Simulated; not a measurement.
CaCd$_{2}$Sb$_{2}$:
```yaml
crystal:
  lattice:
    - [4.68143, 0.00000, 0.00000]
    - [-2.34071, 4.05424, 0.00000]
    - [0.00000, 0.00000, 7.62558]
  atoms:
    - { symbol: Ca, position: [0.00000, 0.00000, 0.00000] }
    - { symbol: Cd, position: [0.33333, 0.66667, 0.63005] }
    - { symbol: Cd, position: [0.66667, 0.33333, 0.36995] }
    - { symbol: Sb, position: [0.33333, 0.66667, 0.23811] }
    - { symbol: Sb, position: [0.66667, 0.33333, 0.76189] }
```

Relaxed with r²SCAN. Special points in fractions of this cell's reciprocal vectors: Γ (0.000, 0.000, 0.000); M (0.500, 0.000, 0.000); K (0.333, 0.333, 0.000); A (0.000, 0.000, 0.500); L (0.500, 0.000, 0.500); H (0.333, 0.333, 0.500).

List the band energies nearest the valence-band maximum at these points for DFT-r²SCAN with PAW potentials.

In eV from the valence-band maximum; about four levels below and three above (degenerate sets whole), none deeper than 8.9 eV; points with the same levels are listed once.

| k | below | above |
|---|---|---|
| Γ | -1.33 -1.33 -0.18 0.00 0.00 | 0.63 1.19 2.19 |
| M | -3.12 -2.24 -2.17 -1.29 | 0.69 2.29 2.52 |
| K | -3.84 -2.50 -2.50 -2.09 | 1.96 2.53 2.53 |
| A | -0.90 -0.90 -0.67 -0.67 | 0.60 1.76 2.45 2.45 |
| L | -2.30 -2.22 -1.32 -1.22 | 1.33 1.49 1.53 |
| H | -3.37 -2.87 -1.60 -1.60 | 1.67 1.67 3.06 |

Space group P-3m1. The workflow started from a Materials Project entry (that database holds measured and hypothetical structures alike); the Crystallography Open Database files this formula in space group No. 164, but the cells were not matched. Its standing as an ambient phase is unchecked. The r²SCAN relaxation kept the symmetry of its start; whether a distortion lowers the energy is not shown. Scalar-relativistic: spin–orbit coupling is off unless named, which matters more the heavier the elements.

Potentials: the later of the program's two PAW sets.
